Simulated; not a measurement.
ThTi3

Level of theory: DFT, PBEsol, scalar-relativistic, no spin polarisation; plane waves to 420 eV with PAW datasets, 10×10×10 k-mesh, Gaussian smearing of 0.05 eV. The datasets are the program's generated set soft_2.

```
Th Ti
1.0
    -2.29645    2.29645    3.66625
     2.29645   -2.29645    3.66625
     2.29645    2.29645   -3.66625
Th Ti
1 3
Direct
  0.00000 0.00000 0.00000
  0.75000 0.25000 0.50000
  0.25000 0.75000 0.50000
  0.50000 0.50000 0.00000
```

The chain of runs began from a structure of the Materials Project database, expanded in volume; all values here are this work's own. Such entries can be computed or ordered models and not known phases.

The cell is relaxed to zero pressure at this level.

The cell has space group I4/mmm (read at 0.01 Å). In it the stress is 0.02, 0.02, -0.04, 0.00, 0.00, 0.00 GPa and the largest force component 0.000 eV/Å. Each change below starts from this cell, without further relaxation. Stress is in GPa, positive in compression, in the order xx, yy, zz, yz, xz, xy; energies are counted from the cell above and are free energies with the smearing's entropy, which match forces and stress in a metal.

What happens when atom 3 (Ti) is moved by 0.02 Å along y?

The energy changes by 0.6 meV per cell, and the force on it along the shift is -0.063 eV/Å (−F/u = 3.17 eV/Å²). Stress: 0.02, 0.04, -0.03, 0.08, 0.00, 0.00.
```
atom  Fx (eV/Å)      Fy      Fz
 Th1      0.000   0.045   0.001
 Ti2      0.000  -0.029   0.000
 Ti3      0.000  -0.063   0.000
 Ti4      0.000   0.048  -0.001
```

These numbers lack spin–orbit coupling.

Of two timed runs behind this (PBEsol single point; inputs of 4 atoms), the shorter took 16 s of wall time and the longer 18 s, on 4 threads (processor not recorded). Launch command: `dft run input.yaml --threads 4 --pin off --max-ram 4096MiB --backend cpu --events-out ev --progress --plain --runs-dir out`. The program was a development build.
